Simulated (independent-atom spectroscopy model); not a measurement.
X-ray reflectivity of BaTiO₃ / La₂O₃ / Si

Model calculation of the specular X-ray reflectivity by Parratt recursion with Névot-Croce roughness and Henke factors; no beam divergence or background; θ is the grazing angle of incidence, not 2θ. Photon energy 6930.3 eV; layers from the top.

```
 layer  density (g/cm³)  thickness (nm)  roughness of its top (nm)
BaTiO₃              5.5            6.14                       0.26
 La₂O₃             6.33            54.1                       0.34
    Si             2.33       substrate                       0.36
```

```csv
θ (°),log₁₀ R
0.07,-0.02
0.09,-0.03
0.11,-0.04
0.13,-0.05
0.15,-0.06
0.17,-0.06
0.19,-0.07
0.21,-0.09
0.23,-0.10
0.25,-0.11
0.27,-0.13
0.29,-0.16
0.31,-0.19
0.33,-0.23
0.35,-0.30
0.37,-0.40
0.39,-0.57
0.41,-0.77
0.43,-0.95
0.45,-1.13
0.47,-1.28
0.49,-1.41
0.51,-1.59
0.53,-1.65
0.55,-1.74
0.57,-1.94
0.59,-1.93
0.61,-1.96
0.63,-2.18
0.65,-2.19
0.67,-2.11
0.69,-2.27
0.71,-2.42
0.73,-2.28
0.75,-2.29
0.77,-2.51
0.79,-2.54
0.81,-2.38
0.83,-2.46
0.85,-2.70
```

The reflectivity stays below one half from 0.37° on. Away from its ends the grid shows 3 minima deeper than 0.02 in log₁₀ R, and log₁₀ R is -2.7 at 0.85°.
